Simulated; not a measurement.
ZnS:
```
CELL_PARAMETERS angstrom
      0.00000     2.53897     2.53897
      2.53897     0.00000     2.53897
      2.53897     2.53897     0.00000
ATOMIC_POSITIONS crystal
  S  0.00000 0.00000 0.00000
  Zn 0.50000 0.50000 0.50000
```

Relaxed with HSE06. Special points in fractions of this cell's reciprocal vectors: Γ (0.000, 0.000, 0.000); X (0.500, 0.000, 0.500); U (0.625, 0.250, 0.625); K (0.375, 0.375, 0.750); L (0.500, 0.500, 0.500); W (0.500, 0.250, 0.750).

### Question
List the band energies nearest the valence-band maximum at these points for plane-wave PAW HSE06.

### Answer
In eV from the valence-band maximum; about four levels below and three above (degenerate sets whole), none deeper than 8.9 eV; … stands for higher levels left out; points with the same levels are listed once.

```csv
k,below,above
Γ,-8.10 -8.10 -8.10 -0.57 -0.57 -0.57,3.10 …
X,-7.39 -5.68 -2.68 -2.68,0.72 6.28 …
U,-7.64 -4.92 -4.60 -1.86,2.83 8.05 …
L,-7.96 -7.96 -6.30 -0.15 -0.15,4.86 …
W,-7.54 -4.33 -4.33 -3.72,4.65 8.12 …
```

Space group Fm-3m (rock salt). This is a known high-pressure phase of the composition, computed here at zero pressure and temperature. The cell was relaxed with HSE06 under the symmetry of its start; whether a distortion lowers the energy is not shown. The hybrid was solved on a coarse mesh, the path and, where they were found, the r²SCAN edge points; its band edges are the extreme levels among these.

Potentials: the later of the program's two PAW sets.
